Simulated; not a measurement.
The numbers come from plane-wave PAW DFT: r2SCAN, no spin polarisation, 500 eV, 5×5×5 Γ-centred k points, fermi-dirac occupations (width 0.1 eV). Nothing was relaxed.

Computed maps in the lattice plane spanned by a (left to right, 5.76 Å, 17 points from zero) and b (bottom to top, 3.78 Å, 11 points from zero), 90° apart, at height 0.000 along c. The fields are smooth PAW ones with compensation charges, not the true ones near nuclei.

Valence density. Digits on a logarithmic scale: 0 up to 0.03 e/Å³, each further digit a factor of 1.6, 9 from 1.3 e/Å³ up:
```
99953222332223599
98643245665423468
87543467887643457
99753579999753579
99854688668864589
99854688668864589
99753579999753579
87543467887643457
98643245665423468
99953222332223599
99963211111123699
```

ELF. Ten even steps from '0' (0.00) to '9' (0.99):
```
86310000110000136
11110015775100111
43200168998610023
78620488668840268
37840685005860487
37840685005860487
78620488668840268
43200168998610023
11110015775100111
86310000110000136
99310000000000139
```

Problem. The cell is BaYb₂CoO₅. Which atoms lie within 0.2 Å of this plane, and where (fractions of a and b)?

Solution. Ba at (0.50, 0.50), Co at (0.00, 0.00), O at (0.00, 0.50). The whole cell:
```
Ba Yb Co O
1.0
     0.00000    5.76066    0.00000
     3.78024    0.00000    0.00000
     1.89012    2.88033   -5.57222
Ba Yb Co O
1 2 1 5
Direct
  0.50000 0.50000 0.00000
  0.20323 0.70323 0.59354
  0.79677 0.29677 0.40646
  0.00000 0.00000 0.00000
  0.38970 0.15040 0.69920
  0.91110 0.15040 0.69920
  0.61030 0.84960 0.30080
  0.08890 0.84960 0.30080
  0.00000 0.50000 0.00000
```

Origin: a known structure type with other elements, at an estimated volume, so it need not be a known compound. Caveats: no spin polarisation, so a magnetic state may lie lower; the k mesh is coarse if the cell is a metal; atoms or cell far from equilibrium; f levels without a U or exact exchange are poorly placed.

Timing: the run behind this (9 atoms in its input) took 89 s (wall time) on one thread (processor not recorded). The program was a development build.
